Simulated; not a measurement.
Ce:
```
CELL_PARAMETERS angstrom
      2.84944     1.64850     0.00000
     -2.84944     1.64850     0.00000
     -1.89198     0.00000     2.69128
ATOMIC_POSITIONS crystal
  Ce 0.00000 0.00000 0.50000
```

Relaxed with r²SCAN. Special points in fractions of this cell's reciprocal vectors: Γ (0.000, 0.000, 0.000); C (0.375, 0.375, 0.000); C2 (-0.375, 0.625, 0.000); Y2 (-0.500, 0.500, 0.000); M2 (-0.500, 0.500, 0.500); D (-0.250, 0.750, 0.500); D2 (0.250, 0.250, 0.500); A (0.000, 0.000, 0.500); L2 (0.000, 0.500, 0.500); V2 (0.000, 0.500, 0.000).

Task: List the band energies nearest the Fermi level at these points for DFT-r²SCAN with PAW potentials.

Result: In eV from the Fermi level; about four levels below and three above (degenerate sets whole), none deeper than 8.9 eV; points with the same levels are listed once.

```json
[
 {"k": "Γ", "below": "-2.80 -0.39", "above": "0.40 0.40 0.41"},
 {"k": "C", "below": "-2.47 -0.59", "above": "0.60 0.68 0.71"},
 {"k": "Y2", "below": "-3.34 -2.66", "above": "0.72 0.76 0.81"},
 {"k": "M2", "below": "-2.32 -0.21", "above": "0.62 0.62 0.76"},
 {"k": "D", "below": "-1.50", "above": "0.00 0.01 0.36"},
 {"k": "A", "below": "-2.31 -0.22", "above": "0.62 0.63 0.75"},
 {"k": "L2", "below": "-3.34 -2.67", "above": "0.71 0.76 0.81"}
]
```

Space group R-3m (nearly fcc (Cu type)). The cell lies within 0.08 Å of space group Fm-3m (fcc (Cu type)), so the lower symmetry may be a remainder of the relaxation. The cell keeps a stress of up to 0.3 GPa. Symmetry was held in the r²SCAN relaxation. The run is not spin-polarised. The 4f shell is in the valence. No Hubbard U is applied. Point labels and valley counts follow the cell and symmetry of the run, lower than the named group. Scalar-relativistic: spin–orbit coupling is off unless named, which matters more the heavier the elements.

Potentials: the later of the program's two PAW sets.
